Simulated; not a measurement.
YN (rock salt)

```
YN
1.0
    0.00000     2.42806     2.42806
    2.42806     0.00000     2.42806
    2.42806     2.42806     0.00000
Y N
1 1
Cartesian
  2.42806   2.42806   2.42806
  0.00000   0.00000   0.00000
```

Method: PBEsol (plane waves to 420 eV, PAW, scalar-relativistic). DFPT wavenumbers on a 12×12×12 k mesh, in cm⁻¹; i marks imaginary ones, q is in fractions of the reciprocal vectors of the cell shown, and the three acoustic modes at Γ are left out. The non-analytic (LO-TO) term is not included, so polar modes at Γ have their transverse values. The relaxation of YN began in Pnma and ended in this group. YN is run without spin polarisation. YN was relaxed with its symmetry unable to fall.

Q: Is the structure dynamically stable at Γ, L = (0.5, 0.0, 0.0), X = (0.5, 0.5, 0.0)?

A: No imaginary mode at these points (lowest 142 cm⁻¹ at L = (0.5, 0.0, 0.0)); other wave vectors were not tested.

Q: List the wavenumbers at Γ, L = (0.5, 0.0, 0.0), X = (0.5, 0.5, 0.0), with degeneracies.

A: 
| q | wavenumbers (cm⁻¹) |
|---|---|
| Γ | 179 (×3) |
| L = (0.5, 0.0, 0.0) | 142 (×2), 307, 381 (×2), 557 |
| X = (0.5, 0.5, 0.0) | 164 (×2), 234, 278 (×2), 443 |
